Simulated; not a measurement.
Li2O (anti-fluorite, Fm-3m) at seven volumes, DFT-PBE with PAW potentials, scaled uniformly. One row is withheld.

| V (Å³/atom) | P (GPa) | gap on the k-mesh (eV) |
|---|---|---|
| 7.507 | 8.98 | 5.17 |
| 7.755 | 5.54 | 5.10 |
| 8.002 | 2.57 | 5.04 |
| 8.250 | 0.01 | 4.98 |
| 8.497 | -2.21 | 4.92 |
| 8.745 | -4.13 | 4.82 |
| 8.992 | ? | ? |

Question: Fit the shown pressures and predict the withheld one.

Answer: P = (3/2)B₀(x^(7/2) − x^(5/2))[1 + (3/4)(B′ − 4)(x − 1)] with x = (V₀/V)^(2/3). Least squares on the six rows gives V₀ = 8.251 Å³/atom, B₀ = 79.4 GPa, B′ = 3.83. At V = 8.992, x = 0.9443 and P = -5.79 GPa. The run itself gave -5.79 GPa.

Question: Do the same for the gap.

Answer: A parabola in y = ln(V/V₀) gives E_g = 4.98 + (-2.3)y + (-4)y² eV; at y = 0.0860 that is 4.75 eV. The run gave 4.63 eV, so one smooth curve does not hold; the edges may move to other bands or points.

Symmetry was held in the PBE relaxation.

Potentials: the later of the program's two PAW sets.
